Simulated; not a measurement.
CmAu, relaxed from a CuAu-type start to space group Pm-3m (read at 0.02 Å)

The computed numbers are results of PBE+U (U_eff = 4 eV on Cm 5f), scalar-relativistic (collinear spin) in a plane-wave PAW code at 420 eV, 8×8×8 k-mesh, Gaussian smearing of 0.05 eV; PAW files: the program's generated set soft_2.

```xyz
2
Lattice="3.6826 0.0000 0.0000 0.0000 3.6826 0.0000 0.0000 0.0000 3.6827" Properties=species:S:1:pos:R:3 pbc="T T T"
Cm    0.0000    0.0000    0.0000
Au    1.8413    1.8413    1.8413
```

The cell came from substitution into a structure type; no database entry of this phase was matched, which doesn't show that none exists.

The geometry is fixed. Moments are started on Cm in several ways. q is the propagation vector of an order in a doubled cell, in units of this cell's reciprocal vectors; doubled cells take an equivalent mesh or are counted from a ferromagnetic run in the same cell, unless said otherwise. Energies count from the first row, the state in which the cell was relaxed.

The starts:
- ferromagnetic
- no spin polarisation
- antiparallel, q = (0, 0, 1/2)
- antiparallel, q = (0, 1/2, 1/2)
- antiparallel, q = (1/2, 1/2, 1/2)

(1) Which start ends lowest?

Answer:

(1) Lowest: antiparallel, q = (0, 1/2, 1/2).

```
                            start  largest typed moment (μB)  ΔE (meV/atom)  gap on the mesh (eV)  P (GPa)  final spin moments (μB)
                    ferromagnetic                      7.71*            0.0                 metal      0.0                  Cm 7.00
             no spin polarisation                       0.00         3025.3                 metal      0.8                     none
    antiparallel, q = (0, 0, 1/2)                      7.00*            4.1                 metal      0.2           Cm 7.00, -7.00
  antiparallel, q = (0, 1/2, 1/2)                      7.00*           -8.2                 metal      0.1           Cm 7.03, -7.03
antiparallel, q = (1/2, 1/2, 1/2)                      7.00*            8.1                 metal      0.3           Cm 6.97, -6.97
```

A star marks runs that didn't start from the typed moments alone: they went on from the state of an earlier run.

The program warned that a state may lie lower still than the lowest row, perhaps of another order.

The program noted a lower state or an instability beside: antiparallel, q = (0, 0, 1/2); antiparallel, q = (1/2, 1/2, 1/2). The lower rows of the table may be what it saw.

The row without spin polarisation prices the pairing of the open shell's electrons, in one of several fillings that the shell can take under U, not a magnetic ordering energy.

Only orders that fit these small cells were tried, so the real crystal's order may be another.

Spin–orbit coupling, which matters for such heavy elements, is left out. Site moments are of spin, integrated over atomic spheres.

The open shells may stand above their lowest state.

Time and hardware: 7 of the runs behind this (inputs of 2 to 4 atoms) needed 22 s to 3.2 min of wall time each (median 44 s), on 2 threads (processor not recorded). For example: PBE+U single point (5 runs, 2 to 4 atoms), 22 to 51 s each; PBE+U fixed-volume relaxation (2 atoms), 70 s. Each time covers all that its run computed. The program was a development build.
